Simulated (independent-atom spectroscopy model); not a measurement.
Calculated: specular X-ray reflectivity by Parratt recursion with Névot-Croce roughness and Henke factors; no beam divergence or background; θ is the grazing angle of incidence, not 2θ. Photon energy 10000 eV (λ = 1.2398 Å).

Question: A film of BN lies on Si (density 2.33 g/cm³, roughness 0.92 nm). What thickness, density and surface roughness give this curve?

```tsv
θ (°)	log₁₀ R
0.07	0.00
0.09	0.00
0.11	0.00
0.13	0.00
0.15	0.00
0.17	-0.26
0.19	-1.34
0.21	-1.11
0.23	-1.54
0.25	-1.99
0.27	-1.73
0.29	-2.20
0.31	-2.43
0.33	-2.20
0.35	-2.54
0.37	-2.88
0.39	-2.60
0.41	-2.77
0.43	-3.23
0.45	-3.02
0.47	-2.99
0.49	-3.39
0.51	-3.45
0.53	-3.26
0.55	-3.47
0.57	-3.82
0.59	-3.60
0.61	-3.60
0.63	-3.96
0.65	-3.99
0.67	-3.82
0.69	-4.01
0.71	-4.32
0.73	-4.13
0.75	-4.12
0.77	-4.43
0.79	-4.50
0.81	-4.33
0.83	-4.47
0.85	-4.77
0.87	-4.64
0.89	-4.59
0.91	-4.85
0.93	-4.98
0.95	-4.82
0.97	-4.91
0.99	-5.19
1.01	-5.14
1.03	-5.06
1.05	-5.26
```

Answer: The curve was made with thickness 48.9 nm, density 1.95 g/cm³ and roughness 0.73 nm. In a fit the fringe spacing fixes the thickness, the fringe contrast the density (the film is lighter than the substrate, whose critical angle can dominate), and the decay at high angle the roughness. Three successive clear minima on this grid, from 0.85° to 0.99°, give λ/(2Δsin θ) ≈ 51 nm without a refraction correction.
